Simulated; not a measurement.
This input for BaPtSb-type ThPdSi was spoiled on purpose:

```yaml
crystal:
  lattice:
    - [4.3340968542, 0.0, 0.0]
    - [-2.1670484271, 3.7534379782, 0.0]
    - [0.0, 0.0, 3.7471330353]
  atoms:
    - { symbol: Xx, position: [0.0, 0.0, 0.0] }
    - { symbol: Pd, position: [0.6666666666667, 0.3333333333333, 0.5] }
    - { symbol: Si, position: [0.3333333333333, 0.6666666666667, 0.5] }
basis:
  ecutwfc: 420
  ecutrho_ratio: 4
kpoints:
  mp_grid: { grid: [8, 8, 8] }
hamiltonian:
  xc: pbesol
scf:
  occupations: { method: gaussian, width: 0.05 }
  max_iter: 100
output:
  forces: true
  stress: true
```

Launched as:
```sh
dft run input.yaml --threads 4 --pin off --max-ram 4096MiB --backend cpu --events-out ev --progress --plain --runs-dir out
```

What is wrong with it?

An unknown element. Against the sound input: crystal.atoms[0].symbol: "Th" → "Xx" (the cap on iterations is only a precaution).

What the program printed:

```
Error: YAML parse error: error: line 7 column 17: `Xx` is not an element symbol (H … Og, case-exact)
```

The input was refused before any iteration. Run time: 0.02 s on 4 threads of Arm Neoverse V2, with other jobs on the host, peak memory 0.02 GiB. The run before the change (PBEsol, 420 eV, 8×8×8 mesh) gave:

| run | P (GPa) | gap on the mesh (eV) | cell moment (μB) | largest force component (eV/Å) |
| --- | --- | --- | --- | --- |
| sound | 0.1 | metal | – | 0.000 |

The cell came from substitution into a structure type; whether the compound takes it is for experiment to say.
